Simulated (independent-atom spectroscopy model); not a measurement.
Photoelectron survey of BaSm₂O₄

Material: BaSm₂O₄, density 7.142 g/cm³ (from a DFT-relaxed cell). Simulated survey. Each area is atoms × Dirac-Hartree-Slater cross section × dipole angular factor (unpolarised light) × TPP-2M mean free path, with flat transmission and tabulated elemental binding energies, so there are no chemical shifts. The TPP-2M gap parameter is set to 0, which shortens the paths if the solid is an insulator. Listed are full shells bound by more than 14 eV, with kinetic energy above 150 eV and area above 1 % of the strongest (a doublet is listed only if both partners pass the cuts on binding and kinetic energy, and then whole if its stronger partner passes 1 %); Auger lines and the 2s levels of N, O and F are left out, and shallow levels are bands in real solids.

Conditions: photon energy 1486.7 eV, 60° between source and analyser.

Peaks as binding energy (eV) (assignment, relative intensity): 14.8 (Ba 5p3/2, 1.3), 17.0 (Ba 5p1/2, 0.67), 21.3 (Sm 5p, 4.9), 37.4 (Sm 5s, 1.7), 89.9 (Ba 4d5/2, 10.7), 92.6 (Ba 4d3/2, 7.4), 129.0 (Sm 4d, 55.3), 178.6 (Ba 4p3/2, 8.2), 192.0 (Ba 4p1/2, 4.0), 247.4 (Sm 4p3/2, 20.7), 253.5 (Ba 4s, 3.3), 265.6 (Sm 4p1/2, 9.6), 347.2 (Sm 4s, 7.9), 532.0 (O 1s, 28.1), 780.5 (Ba 3d5/2, 46.6), 795.7 (Ba 3d3/2, 31.7), 1063.0 (Ba 3p3/2, 15.6), 1083.4 (Sm 3d5/2, 100.0), 1110.9 (Sm 3d3/2, 65.8), 1137.0 (Ba 3p1/2, 6.3), 1293.0 (Ba 3s, 3.4).
